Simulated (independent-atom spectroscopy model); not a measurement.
# Angle-resolved photoemission from 5.7 nm ZnSe on InP

Calculated: angle-resolved photoelectron peak ratio of a uniform film on a substrate, with effective attenuation lengths from TPP-2M inelastic mean free paths (nominal band gaps) corrected for elastic scattering by the single-scattering albedo, Dirac-Hartree-Slater cross sections, magic-angle geometry in the dipole approximation. Angles are from the surface normal. Film ZnSe (5.24 g/cm³) on InP (4.81 g/cm³), photon energy 1486.7 eV, peaks Zn 2p3/2 (film) and In 3d5/2 (substrate).

Attenuation lengths: 0.878 nm for the film peak in the film, 1.67 nm for the substrate peak in the film and 1.98 nm in the substrate.

The ratio is R = R∞·[1 − exp(−d/(L_f cos θ))]/exp(−d/(L_s cos θ)), with L_f and L_s the first two lengths and R∞ = 0.7057 the ratio of the bulk signals, which holds the third.

```tsv
emission angle (°)	film/substrate ratio
0	21.4
10	22.6
20	26.7
30	36.3
40	60.8
45	88.1
50	143
55	271
```
